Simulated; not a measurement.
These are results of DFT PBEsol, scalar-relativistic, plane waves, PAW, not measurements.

Cutoff 420 eV; k points 12×12×16 on the computed 3-atom cell (Γ-centred); Gaussian smearing, width 0.10 eV; no spin polarisation.

Structure with the computed forces (eV/Å) in the last three columns:

```xyz
3
Lattice="2.1196 -3.7878 0.0000 2.1196 3.7878 0.0000 0.0000 0.0000 2.5818" Properties=species:S:1:pos:R:3:forces:R:3 pbc="T T T" pressure_GPa=43.15
Hg    2.1196    0.0000    0.0000    0.0000    0.0000    0.0000
Si    2.1196   -2.4284    1.2909    0.0000   -0.9070    0.0000
Si    2.1196    2.4284    1.2909    0.0000    0.9070    0.0000
```

Stress tensor (GPa, compression positive):

```
44.19  0.00  0.00
 0.00 41.42  0.00
 0.00  0.00 43.85
```

Spin–orbit coupling is left out, which can shift energies with elements as heavy as these.

Time and hardware: the PBEsol single point behind this (3 atoms in its input) took 7.6 s of wall time on one thread (processor not recorded). The program was a development build.
